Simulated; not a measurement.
Simulated powder pattern, Cu Kα, λ = 1.54184 Å (kinematic, ideal powder, no thermal factors, no anomalous dispersion; the 30 strongest lines at most, above 1 %, up to 2θ = 90°):

```
2θ (°)  d (Å)  I/Imax (%)
------  -----  ----------
38.30   2.350          26
44.52   2.035         100
64.78   1.439          57
77.82   1.227          15
82.00   1.175          18
```

The pattern belongs to a structure relaxed with plane-wave PAW PBE.

### Question
Pick the material that matches.
A. EuO, rock salt
B. AlN, rock salt
C. ZrN, rock salt
D. GaN, rock salt

### Answer
B, AlN, rock salt

### Question
Give the lattice parameters.

### Answer
a = 4.071 Å.

Space group Fm-3m (rock salt). This is a known high-pressure phase of the composition, computed here at zero pressure and temperature. Symmetry was held in the PBE relaxation; phonons on a q-mesh show no instability.

Potentials: the later of the program's two PAW sets.
